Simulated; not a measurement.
Input file for the program:

Input:
```yaml
crystal:
  lattice:
    - [4.1009719831, 0.0, 0.0]
    - [-2.0504859916, 3.5515459176, 0.0]
    - [0.0, 0.0, 5.7197270152]
  atoms:
    - { symbol: La, position: [0.3333333333, 0.6666666667, 0.9927104998] }
    - { symbol: La, position: [0.6666666667, 0.3333333333, 0.4927104998] }
    - { symbol: N, position: [0.3333333333, 0.6666666667, 0.4172895002] }
    - { symbol: N, position: [0.6666666667, 0.3333333333, 0.9172895002] }
kpoints:
  mp_grid: { grid: [8, 8, 5] }
  band_path:
    path:
      - [[0.0, 0.0, 0.0], [0.5, 0.0, 0.0], [0.3333333333, 0.3333333333, 0.0], [0.0, 0.0, 0.0], [0.0, 0.0, 0.5], [0.5, 0.0, 0.5], [0.3333333333, 0.3333333333, 0.5], [0.0, 0.0, 0.5]]  # Γ-M-K-Γ-A-L-H-A
      - [[0.5, 0.0, 0.5], [0.5, 0.0, 0.0]]  # L-M
      - [[0.3333333333, 0.3333333333, 0.5], [0.3333333333, 0.3333333333, 0.0]]  # H-K
      - [VBM, CBM]
    npoints: 12
basis: { xc_grid: 2 }
hamiltonian:
  xc: lda
  pseudopotentials: { kind: paw }
scf:
  n_extra_bands: 8
  convergence: { dr2_threshold: 0.0000000001 }
  occupations: { method: fixed }
checkpoint: { write: static.run }
output:
  forces: true
  stress: true
  eigenvalues: true
  cutoff_correction: 700 eV
  dos:
    e_range: [-15.0, 12.0]
    de: 0.05
    nscf_kmesh: { grid: [12, 12, 8] }
    projected: { site_lists: { cell: [La, N] } }
```

Output (shortened):

```
La: projections on atomic orbitals take those of the free atom [Kr 4d10] 4f0 5s2 5p6 5d1 6s2, of charge +0.00 (hamiltonian.pseudopotentials.projection_atoms) …
Pseudopotential: La, paw, valence charge 11
Pseudopotential: N, paw, valence charge 5
Functional definition: SPW92
Crystal: 4 atoms, lattice volume = 83.307 Å³
Basis set: ecut = 420 eV, 1639 PW (Γ), exchange–correlation on 60×60×80 points (8 copies of the dense FFT grid, shifted against one another)
Bands: 24, of which v1, the nominal top of the filled ones, is band 16 counted from 1 (15 counted from 0)
Symmetry: 12 space group operations
Space group: P63mc (ITA 186), of the structure as read, at distance tolerance 4.4e-5 Å
k-points: 30 of 320 (time reversal used)
SCF iter   1: F=—  HF=-12905.396697 eV  |F-HF|=—  |Δ(HF+E_count)|=         —  Δρ=9.57e-3  dr2=9.42e-2  ethr=1.77e-3  ⟨swp⟩=4.3  Hψ=2722  notcnv=0  defer=162
preconditioner: auto → Resta (q_TF=auto, 2.326 Å⁻¹)
SCF iter   2: F=—  HF=-12905.381068 eV  |F-HF|=—  |Δ(HF+E_count)|=   1.56e-2  Δρ=5.08e-3  dr2=1.76e-2  ethr=2.94e-4  ⟨swp⟩=2.7  Hψ=1296  notcnv=0  defer=176
SCF iter   3: F=—  HF=-12905.377550 eV  |F-HF|=—  |Δ(HF+E_count)|=   3.52e-3  Δρ=1.89e-3  dr2=1.89e-3  ethr=5.49e-5  ⟨swp⟩=2.4  Hψ=936  notcnv=0  defer=178
SCF iter   4: F=—  HF=-12905.377178 eV  |F-HF|=—  |Δ(HF+E_count)|=   3.72e-4  Δρ=2.17e-4  dr2=4.61e-5  ethr=5.91e-6  ⟨swp⟩=2.3  Hψ=1168  notcnv=0  defer=178
SCF iter   5: F=—  HF=-12905.377174 eV  |F-HF|=—  |Δ(HF+E_count)|=   4.21e-6  Δρ=3.51e-5  dr2=1.43e-6  ethr=1.44e-7  ⟨swp⟩=2.0  Hψ=800  notcnv=0  defer=139
SCF iter   6: F=—  HF=-12905.377174 eV  |F-HF|=—  |Δ(HF+E_count)|=   7.75e-8  Δρ=1.05e-5  dr2=9.13e-8  ethr=4.48e-9  ⟨swp⟩=2.3  Hψ=1143  notcnv=0  defer=114
SCF iter   7: F=—  HF=-12905.377174 eV  |F-HF|=—  |Δ(HF+E_count)|=   4.46e-8  Δρ=2.42e-6  dr2=6.37e-9  ethr=2.85e-10  ⟨swp⟩=2.3  Hψ=1069  notcnv=0  defer=114
SCF iter   8: F=—  HF=-12905.377174 eV  |F-HF|=—  |Δ(HF+E_count)|=   2.43e-9  Δρ=4.87e-7  dr2=1.96e-10  ethr=1.99e-11  ⟨swp⟩=2.4  Hψ=926  notcnv=0  defer=114
SCF iter   9: F=-12905.377174 eV  HF=-12905.377174 eV  |F-HF|=3.64e-12  |Δ(HF+E_count)|=  1.04e-10  Δρ=6.54e-8  dr2=3.91e-12  ethr=1.00e-12  ⟨swp⟩=12.5  Hψ=4044  notcnv=0
SCF 1 converged in 9 iterations: F = -12905.377174 eV  dr2 = 3.91e-12
NSCF: frozen V_eff on 28 k-points
NSCF: frozen V_eff on 28 k-points
NSCF: frozen V_eff on 28 k-points
NSCF: frozen V_eff on 1 k-points
NSCF: frozen V_eff on 6 k-points
NSCF: frozen V_eff on 6 k-points
NSCF: frozen V_eff on 6 k-points
NSCF: frozen V_eff on 3 k-points
NSCF: frozen V_eff on 3 k-points
NSCF: frozen V_eff on 124 k-points
NSCF: frozen V_eff on 95 k-points
SCF converged after 9 iterations
Free energy (F): -12905.377174 eV
Harris-Foulkes:  -12905.377174 eV  (|F-HF|=3.64e-12)
Internal energy: -12905.377174 eV  (E = F + TS)
E sigma→0 (E₀):  -12905.377174 eV
Estimated correction to a cutoff of 700 eV: -0.013579 eV
Fermi energy:    10.000097 eV
--- Per-component energies (eV) ---
  E_band       = -49.571546
  E_kinetic    = 646.420458
  E_local      = -1121.207884  (includes V_loc(G=0)·N_el)
  E_nonlocal   = 293.866780
  E_hartree    = 377.139792
  E_xc         = -397.405649
  E_vxc        = -449.046595  (∫ρ·V_xc dr)
  E_paw        = -10723.762209  (= ΣΔE_a)
  E_vpaw       = -173.884058  (= ΣTr[D̂ρ^β])
  E_aug_tail   = 0.000172  (compensation charges beyond the density's cutoff)
  E_ewald      = -1981.234155
  E_core_change = 0.805521  (= ΣΔE_core)
  E_smearing   =  0.000000  (= −TS)
  E_closure    = 0.000000  (closes the sum)
  Σ components = -12905.377174   (vs F -12905.377174, Δ=0.00e0)
  [band-id]    e_kinetic+e_local+e_nonlocal+2·e_hartree+e_vxc+e_vpaw+e_augmentation_tail = -49.571542   (vs E_band -49.571546, Δ=3.54e-6)
--- Forces (eV/Å), atoms counted from 1 ---
  atom   1  La     0.00000000     0.00000000    -0.00022180
  atom   2  La     0.00000000     0.00000000    -0.00022180
  atom   3  N      0.00000000     0.00000000     0.00022159
  atom   4  N      0.00000000     0.00000000     0.00022159
  max |Σ_I F_I| component: 4.32e-7 eV/Å
--- Stress (GPa, compression-positive) ---
        0.000115       0.000000       0.000000
        0.000000       0.000115       0.000000
        0.000000       0.000000      -0.004136
  P = ⅓ Tr σ = -0.0013 GPa (-0.013 kbar)
--- Band table (eV; the first three rows and the last of 30) ---
  k-point 0: bands = ["-21.2063", "-20.9303", "-6.1691", "-4.8446", "-4.8446", "-4.4801", "-4.4801", "-4.2765", "-1.8497", "-1.5434", "7.3624", "7.3624", "8.0847", "8.0847", "8.4052", "9.5850", "10.9521", "12.5379", "12.5379", "13.1115", "13.1146", "13.2872", …
  k-point 1: bands = ["-21.1808", "-20.9575", "-6.0517", "-4.8109", "-4.8109", "-4.5883", "-4.5160", "-4.5160", "-1.6063", "-1.4505", "7.3966", "7.3966", "7.9765", "7.9765", "8.0269", "9.0711", "11.3046", "12.7281", "12.7281", "12.8809", "13.3217", "13.3217", …
  k-point 2: bands = ["-21.1132", "-21.0279", "-5.7087", "-5.1801", "-4.7215", "-4.7215", "-4.6089", "-4.6089", "-1.2925", "-1.2798", "7.5195", "7.5195", "7.7375", "7.7385", "7.7385", "8.1720", "11.8617", "12.4105", "13.0863", "13.0863", "13.2962", "13.2962", …
  k-point 29: bands = ["-20.9957", "-20.9839", "-6.5173", "-6.4809", "-5.2214", "-5.0219", "-4.5792", "-4.5104", "-0.0099", "-0.0094", "7.4740", "7.5360", "8.3517", "8.3791", "8.9184", "9.4412", "11.6987", "11.8827", "13.1855", "13.3186", "13.5072", …
```

Cost: roughly 40 core-seconds on shared cores.

Space group P6_3mc. The workflow started from a Materials Project entry (that database holds measured and hypothetical structures alike); the Crystallography Open Database copy checked does not list it. COD files the formula under space group No. 225, so this cell is another polymorph or a model. Whether it is the stable phase at ambient conditions was not checked. The cell was relaxed with LDA under the symmetry of its start; phonons on a q-mesh show no instability. Spin–orbit coupling is left out wherever it is not named.

Potentials: the later of the program's two PAW sets.

The program is a plane-wave DFT code.
